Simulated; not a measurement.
The relaxed structure here is a generated cell of NbP: the first start was made by a random draw of sites in a space group, and the end was not matched to a known phase here, so it may be hypothetical.

One stationary structure of NbP. Space group P6/mmm (No. 191). All values below come from PBE (plane waves to 420 eV, PAW, scalar-relativistic).

```cif
data_NbP
_chemical_formula_sum 'Nb1 P1'
_space_group_name_H-M_alt 'P6/mmm'
_space_group_IT_number 191
_space_group_name_Hall '-P 6 2'
_cell_length_a 2.88542
_cell_length_b 2.88542
_cell_length_c 4.97745
_cell_angle_alpha 90.000
_cell_angle_beta 90.000
_cell_angle_gamma 120.000
loop_
_atom_site_label
_atom_site_type_symbol
_atom_site_symmetry_multiplicity
_atom_site_Wyckoff_symbol
_atom_site_fract_x
_atom_site_fract_y
_atom_site_fract_z
_atom_site_occupancy
Nb1 Nb 1 a 0.00000 0.00000 0.00000 1
P1 P 1 b 0.00000 0.00000 0.50000 1
```

For NbP, the volume per atom is 17.94 Å³, the band gap is no gap (metallic) and the density of states at the Fermi level is about 0.93 states/eV/atom (0.05 eV Fermi–Dirac broadening, 18×18×10 k-mesh). The shortest distances comes out as Nb–P 2.49 Å; Nb–Nb 2.89 Å; P–P 2.89 Å and the k-mesh is 18×18×10.

The run was done without spin polarisation, so magnetism was not tested.

The run could not lose the symmetry of its start, so the end can be a saddle point.

All atoms sit on sites fixed by symmetry, so only the cell could relax.
